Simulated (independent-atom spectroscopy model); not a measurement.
**X-ray reflectivity of TaN / GaN**

Simulated: specular X-ray reflectivity by Parratt recursion with Névot-Croce roughness and Henke factors; no beam divergence or background; θ is the grazing angle of incidence, not 2θ. Photon energy 17479.3 eV; layers from the top.

```tsv
layer	density (g/cm³)	thickness (nm)	roughness of its top (nm)
TaN	12.17	3.45	0.47
GaN	6.15	substrate	0.7
```

(θ (°), log₁₀ R): (0.100, -0.04), (0.150, -0.11), (0.200, -0.69), (0.250, -1.05), (0.300, -1.37), (0.350, -1.70), (0.400, -2.04), (0.450, -2.41), (0.500, -2.80), (0.550, -3.20), (0.600, -3.55), (0.650, -3.74), (0.700, -3.83), (0.750, -3.89), (0.800, -3.99), (0.850, -4.12), (0.900, -4.30), (0.950, -4.50), (1.000, -4.72), (1.050, -4.95), (1.100, -5.18), (1.150, -5.39), (1.200, -5.58), (1.250, -5.74), (1.300, -5.90), (1.350, -6.07), (1.400, -6.24), (1.450, -6.43), (1.500, -6.63), (1.550, -6.83), (1.600, -7.04), (1.650, -7.25), (1.700, -7.46), (1.750, -7.67), (1.800, -7.88), (1.850, -8.09), (1.900, -8.31), (1.950, -8.53), (2.000, -8.75), (2.050, -8.98)

The reflectivity stays below one half from 0.2° on. Away from its ends the grid shows no minima deeper than 0.02 in log₁₀ R, and log₁₀ R is -9.0 at 2.05°.
